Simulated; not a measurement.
Polymorphs of NbAs, each relaxed with the unnamed program at the PBEsol level (PAW):

A: CsCl type (Pm-3m)
a = b = c = 3.180 Å, α = β = γ = 90.00°

| atom | site | symmetry | x | y | z |
|---|---|---|---|---|---|
| Nb | 1a | m-3m | 0.0000 | 0.0000 | 0.0000 |
| As | 1b | m-3m | 0.5000 | 0.5000 | 0.5000 |

B: I4_1md
a = b = 3.4388 Å, c = 11.5947 Å, α = β = γ = 90.00°

```csv
atom,site,symmetry,x,y,z
Nb,4a,2mm.,0.0000,0.0000,0.7492
As,4a,2mm.,0.0000,0.0000,0.1678
```

Task: Order them by energy per atom at 0 K (lowest first) at the level PBEsol.

Result: B (+0 meV/atom), A (+250 meV/atom)

Constructed cells (a structure type filled with these elements, in neither database checked): A. All cells were relaxed under the symmetry of their starts (and spin orders); stability against distortions was not tested throughout. Rows with no word on spin ran without spin polarisation. Spin–orbit coupling is left out wherever it is not named.

Energies hold the estimated change up to a 700 eV cutoff; steps of a few meV lie near the error of the meshes.

Potentials: the earlier of the program's two PAW sets. The files were generated under PBE; for other functionals the program regenerates the frozen cores, and for LDA and PBEsol the local potential too.
